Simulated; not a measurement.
Relaxing ThAs₂ (fluorite structure)

Computed with an electronic-structure code (plane waves, PAW, 420 eV cutoff): PBEsol, scalar-relativistic, no spin polarisation, Γ-centred 8×8×8 mesh, 0.05 eV Gaussian smearing. The datasets are the program's generated set soft_2.

This is a trial structure; measured cells of the compound in the Crystallography Open Database are in space group P4/nmm.

The start:

```yaml
crystal:
  lattice:
    - [0.00000, 3.72934, 3.72934]
    - [3.72934, 0.00000, 3.72934]
    - [3.72934, 3.72934, 0.00000]
  atoms:
    - { symbol: Th, position: [0.00000, 0.00000, 0.00000] }
    - { symbol: As, position: [0.25000, 0.25000, 0.25000] }
    - { symbol: As, position: [0.75000, 0.75000, 0.75000] }
```

The steps in volume:

| run | level | k-mesh | kind | V (Å³/atom) | P (GPa) | E − E(final) (meV/atom) | gap on the mesh (eV) |
| --- | --- | --- | --- | --- | --- | --- | --- |
| 1 | PBEsol | 8×8×8 | fixed cell | 34.58 | -11.5 | 285.6 | metal |
| 2 | PBEsol | 8×8×8 | fixed cell | 32.85 | -10.2 | 168.5 | metal |
| 3 | PBEsol | 8×8×8 | fixed cell | 31.21 | -8.5 | 72.5 | metal |
| 4 | PBEsol | 8×8×8 | fixed cell | 29.65 | -6.3 | 0.0 | metal |

At this volume the pressure is -6.3 GPa, so the search was stopped short, and this level's equilibrium lies at a smaller volume.

The final structure (symmetry read at 0.01 Å). The structure is cubic, space group Fm-3m (No. 225). Conventional cell: a = 7.086 Å, b = 7.086 Å, c = 7.086 Å, α = 90.00°, β = 90.00°, γ = 90.00°. Around Th (site symmetry m-3m) lie 8 As at 3.07 Å. As (site symmetry -43m) is surrounded by 4 Th at 3.07 Å. (Neighbours are counted to 15 % beyond the shortest distance.)

At the final geometry the gap, band path included, is zero (metallic). The runs in the table took roughly 0.7 core-minutes.

**What lies behind the numbers.**

A formal count (Th⁴⁺, As³⁻) falls 2 electrons a formula unit short of closing the anions' shells, so the anion bands keep holes, which fits the metal found.

No spin–orbit coupling, a notable omission for heavy elements.
